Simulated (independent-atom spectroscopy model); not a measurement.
# Angle-resolved photoemission from 4.9 nm Cu on MgO

Model calculation of the angle-resolved photoelectron peak ratio of a uniform film on a substrate, with effective attenuation lengths from TPP-2M inelastic mean free paths (nominal band gaps) corrected for elastic scattering by the single-scattering albedo, Dirac-Hartree-Slater cross sections, magic-angle geometry in the dipole approximation. Angles are from the surface normal. Film Cu (8.83 g/cm³) on MgO (3.58 g/cm³), photon energy 5414.7 eV, peaks Cu 2s (film) and Mg 1s (substrate).

Attenuation lengths: 4.41 nm for the film peak in the film, 4.22 nm for the substrate peak in the film and 7.19 nm in the substrate.

The ratio is R = R∞·[1 − exp(−d/(L_f cos θ))]/exp(−d/(L_s cos θ)), with L_f and L_s the first two lengths and R∞ = 1.249 the ratio of the bulk signals, which holds the third.

```tsv
emission angle (°)	film/substrate ratio
0	2.67
10	2.74
20	2.97
30	3.44
40	4.34
45	5.10
50	6.24
55	8.07
```
